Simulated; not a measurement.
An input:

Input:
```yaml
crystal:
  lattice:
    - [-3.2622292164, 3.2622292164, 2.7191217849]
    - [3.2622292164, -3.2622292164, 2.7191217849]
    - [3.2622292164, 3.2622292164, -2.7191217849]
  atoms:
    - { symbol: Zr, position: [0.0, 0.0, 0.0] }
    - { symbol: Ti, position: [0.75, 0.25, 0.5] }
    - { symbol: Ti, position: [0.25, 0.75, 0.5] }
    - { symbol: Ga, position: [0.3050698551, 0.3050698551, 0.6101397101] }
    - { symbol: Ga, position: [0.6949301449, 0.6949301449, 0.3898602899] }
    - { symbol: Ga, position: [0.3050698551, 0.6949301449, 0.0] }
    - { symbol: Ga, position: [0.6949301449, 0.3050698551, 0.0] }
kpoints:
  mp_grid: { grid: [10, 10, 10] }
hamiltonian:
  xc: r2scan
  pseudopotentials: { kind: paw }
scf:
  occupations: { method: gaussian, width: 0.1 }
relax:
  f_tol: 0.01
  max_steps: 60
  cell: { stress_tol: 0.015 }
output: { eigenvalues: true }
```

### Question
How many symmetry operations and irreducible k-points will the run report?

### Answer
16 operations, 102 of 1000 k-points.

### Question
With a cutoff of 500 eV, how many plane waves at Γ?

### Answer
2893.

It took around 4 core-minutes (rough) on shared server cores.

Space group I4/mmm. The workflow started from a Materials Project entry (that database holds measured and hypothetical structures alike); the Crystallography Open Database copy checked does not list it. Whether it is the stable phase at ambient conditions was not checked. The r²SCAN relaxation kept the symmetry of its start; its stability against distortions is not shown here. No spin polarisation was allowed.

Potentials: the later of the program's two PAW sets.

The program is a plane-wave DFT code.
